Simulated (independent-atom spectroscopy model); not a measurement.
## X-ray reflectivity of TiO₂ / MgF₂ / Cr / InP

Model calculation of the specular X-ray reflectivity by Parratt recursion with Névot-Croce roughness and Henke factors; no beam divergence or background; θ is the grazing angle of incidence, not 2θ. Photon energy 6930.3 eV; layers from the top.

```
layer  density (g/cm³)  thickness (nm)  roughness of its top (nm)
 TiO₂              3.7            29.9                       0.74
 MgF₂             2.85              30                       0.39
   Cr             6.93            21.2                       0.34
  InP             4.81       substrate                       0.32
```

(θ (°), log₁₀ R): (0.060, -0.01), (0.070, -0.01), (0.080, -0.02), (0.090, -0.02), (0.100, -0.02), (0.110, -0.02), (0.120, -0.02), (0.130, -0.03), (0.140, -0.03), (0.150, -0.03), (0.160, -0.03), (0.170, -0.04), (0.180, -0.04), (0.190, -0.04), (0.200, -0.05), (0.210, -0.05), (0.220, -0.06), (0.230, -0.06), (0.240, -0.07), (0.250, -0.07), (0.260, -0.08), (0.270, -0.09), (0.280, -0.11), (0.290, -0.14), (0.300, -0.23), (0.310, -0.18), (0.320, -0.26), (0.330, -0.51), (0.340, -1.17), (0.350, -0.48), (0.360, -0.48), (0.370, -0.99), (0.380, -1.30), (0.390, -0.59), (0.400, -0.49), (0.410, -0.61), (0.420, -1.04), (0.430, -2.02), (0.440, -1.22), (0.450, -0.97), (0.460, -1.04), (0.470, -1.33), (0.480, -1.92), (0.490, -3.66), (0.500, -1.96), (0.510, -1.43), (0.520, -1.22), (0.530, -1.21), (0.540, -1.39), (0.550, -1.86)

The reflectivity stays below one half from 0.33° on. Away from its ends the grid shows 5 minima deeper than 0.02 in log₁₀ R, and log₁₀ R is -1.9 at 0.55°.
